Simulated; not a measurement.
# Ba2ZnP2 — ¹³⁵Ba NMR of the central transition

Cell: an entry of the Crystallography Open Database (COD) whose atoms were relaxed with PBE, the cell held.

Space group Ibam (No. 72); a = 6.7560, b = 13.1080, c = 6.3850 Å.

| site | Wyckoff | site symmetry | x | y | z |
| --- | --- | --- | --- | --- | --- |
| Ba | 8j | ..m | 0.1926 | 0.3602 | 0.0000 |
| Zn | 4a | 222 | 0.0000 | 0.0000 | 0.2500 |
| P | 8j | ..m | 0.1999 | 0.1058 | 0.0000 |

One atom of each set is listed; the run and its k-mesh use a cell of 10 atoms with edges of 8.03, 8.03, 8.03 Å.

Method: Kohn–Sham DFT, PBE, plane waves and PAW, scalar-relativistic, 420 eV cutoff, Γ-centred 6×6×6 k-points, Fermi–Dirac smearing 0.02 eV.

¹³⁵Ba has I = 3/2 and Q = 153.0 mb (Pyykkö 2018); at 14.1 T its Larmor frequency is ν₀ = 60.0 MHz (from the bare nuclear moment; shielding lowers the observed one by a per cent or two). Only the quadrupole interaction is simulated: positions count from each site's isotropic chemical shift, and shift anisotropy, dipolar and J coupling are left out.

(1) Simulate the second-order pattern (static powder, Gaussian broadening 90 kHz) of site Ba (2 Zn at 3.20 Å, 6 P at 3.30–3.46 Å).

## Answers

(1) The calculation gives C_Q = -21.0 MHz and η = 0.66, so ν_Q = 10.5 MHz and the centre of gravity lies at -3501 ppm (-210 kHz).

| offset (kHz) | height |
| --- | --- |
| -1115.5 | 0 |
| -1071.2 | 3 |
| -1026.9 | 14 |
| -982.6 | 30 |
| -938.3 | 37 |
| -894.0 | 39 |
| -849.7 | 41 |
| -805.4 | 42 |
| -761.1 | 43 |
| -716.8 | 45 |
| -672.5 | 46 |
| -628.2 | 48 |
| -583.9 | 50 |
| -539.6 | 53 |
| -495.3 | 55 |
| -451.0 | 59 |
| -406.7 | 62 |
| -362.4 | 67 |
| -318.1 | 74 |
| -273.8 | 85 |
| -229.5 | 98 |
| -185.2 | 100 |
| -140.9 | 91 |
| -96.6 | 84 |
| -52.3 | 82 |
| -8.0 | 81 |
| 36.3 | 80 |
| 80.6 | 80 |
| 124.9 | 90 |
| 169.2 | 97 |
| 213.5 | 78 |
| 257.8 | 54 |
| 302.1 | 43 |
| 346.4 | 39 |
| 390.7 | 37 |
| 435.0 | 34 |
| 479.3 | 27 |
| 523.6 | 13 |
| 567.9 | 3 |
| 612.2 | 0 |

With ν_Q/ν₀ up to 0.17, terms beyond second order are no longer negligible.

Without spin–orbit coupling (the program notes it for Ba) the gradients can shift by some per cent, and by up to a factor of two, as the program warns.

The relaxation (3 steps) took 2.2 min of wall time (2.2 min of CPU time) and 0.92 GiB at its peak, on 1 thread of Arm Neoverse V2 (aarch64; 28 cores open to the job, memory cap 3.0 GiB, no GPU), a shared host with a load of 0.9 a core.
